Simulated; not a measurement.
Data:

YbSb:
```cif
data_SbYb
_chemical_formula_sum 'Yb1 Sb1'
_space_group_name_H-M_alt 'P 1'
_space_group_IT_number 1
_cell_length_a 4.32210
_cell_length_b 4.32210
_cell_length_c 4.32210
_cell_angle_alpha 60.000
_cell_angle_beta 60.000
_cell_angle_gamma 60.000
loop_
_space_group_symop_operation_xyz
  'x, y, z'
loop_
_atom_site_label
_atom_site_type_symbol
_atom_site_fract_x
_atom_site_fract_y
_atom_site_fract_z
_atom_site_occupancy
Yb1 Yb 0.50000 0.50000 0.50000 1
Sb1 Sb 0.00000 0.00000 0.00000 1
```

This is the PBEsol-relaxed structure.

Question: All from DFT-PBEsol with PAW potentials, unless another level is named. Predict the electronic character.

Answer: metallic (no gap).

Question: Predict the formation energy from the elements (no fitted shifts).

Answer: -0.86 eV/atom.

Question: And the density of states at the Fermi level?

Answer: 1.6 states/eV per atom (mean over ±0.08 eV).

Question: What about the gap with spin–orbit coupling?

Answer: none (metallic).

Space group Fm-3m (rock salt). The workflow started from an entry of the Crystallography Open Database (COD). Its standing as an ambient phase is unchecked. Symmetry was held in the PBEsol relaxation; whether a distortion lowers the energy is not shown. The workflow began spin-polarised and lost its moments. The 4f shell is in the valence. No Hubbard U is applied. The references are the lowest solids computed at this level, not always the standard phases. Spin–orbit coupling is left out wherever it is not named.

Potentials: the later of the program's two PAW sets.
